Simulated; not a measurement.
Property card for Au$_{2}$S

Au2S:
```
CELL_PARAMETERS angstrom
      5.32803     0.00000     0.00000
      0.00000     5.32803     0.00000
      0.00000     0.00000     5.32803
ATOMIC_POSITIONS crystal
  S  0.00000 0.00000 0.00000
  S  0.50000 0.50000 0.50000
  Au 0.25000 0.25000 0.25000
  Au 0.25000 0.75000 0.75000
  Au 0.75000 0.75000 0.25000
  Au 0.75000 0.25000 0.75000
```

Space group Pn-3m (No. 224); conventional cell a = 5.3280 Å, b = 5.3280 Å, c = 5.3280 Å, α = 90.00°, β = 90.00°, γ = 90.00°.

Method: PBE (plane waves, PAW). The cell and atoms are relaxed at this level. Other levels are named where they apply.

Cell and energy:

| Item | Value |
|---|---|
| Volume per atom | 25.21 Å³ |
| Density | 9.35 g/cm³ |
| Formation energy from the elements (no fitted shifts) | -0.095 eV/atom |

Electronic structure:

| Quantity | Result |
|---|---|
| Band gap | 1.97 eV (direct) |
| Valence-band maximum | at Γ |
| Conduction-band minimum | at Γ |
| Electron effective mass | 0.46 mₑ (isotropic) |
| Hole effective mass, band 1 of 3 at the edge | 3.0 along [100], 3.0 along [110], 5.9 along [111] (mₑ) |
| Hole effective mass, band 2 of 3 at the edge | 3.0 along [100], 0.67 along [110], 0.34 along [111] (mₑ) |
| Hole effective mass, band 3 of 3 at the edge | 0.18 along [100], 0.23 along [110], 0.34 along [111] (mₑ) |

Mechanics:

| Item | Value |
|---|---|
| Bulk modulus (Birch–Murnaghan fit) | 68.4 GPa |
| Pressure derivative B′ | 5.2 |

The workflow started from an entry of the Crystallography Open Database (COD). Its standing as an ambient phase is unchecked. The PBE relaxation kept the symmetry of its start; whether a distortion lowers the energy is not shown. The volume moved by 20 % from the start of the relaxation. The references are the lowest solids computed at this level, not always the standard phases. Scalar-relativistic: spin–orbit coupling is off unless named, which matters more the heavier the elements.

Potentials: the later of the program's two PAW sets.
